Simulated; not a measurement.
TlI (CsCl type, Pm-3m) under volume change, PBE (plane waves, PAW), scaled uniformly.

| V (Å³/atom) | E − E(relaxed) (meV/atom) | P (GPa) |
|---|---|---|
| 35.808 | 20.0 | 1.99 |
| 36.988 | 8.3 | 1.20 |
| 38.169 | 1.9 | 0.55 |
| 39.349 | 0.0 | 0.00 |
| 40.530 | 1.7 | -0.45 |
| 41.710 | ? | ? |
| 42.891 | ? | ? |

### Question
Complete the blanks.

### Answer

- 41.710, E − E(relaxed) (meV/atom): 6.5
- 41.710, P (GPa): -0.83
- 42.891, E − E(relaxed) (meV/atom): 13.8
- 42.891, P (GPa): -1.14

### Question
What does a third-order Birch–Murnaghan fit give for V₀, B₀ and B′?

### Answer
V₀ = 39.35 Å³/atom, B₀ = 16.5 GPa, B′ = 5.2.

The workflow started from a Materials Project entry (that database holds measured and hypothetical structures alike); the Crystallography Open Database files this formula in space group No. 221, but the cells were not matched. Its standing as an ambient phase is unchecked. The PBE relaxation kept the symmetry of its start; whether a distortion lowers the energy is not shown. Scalar-relativistic: spin–orbit coupling is off unless named, which matters more the heavier the elements.

Potentials: the later of the program's two PAW sets.
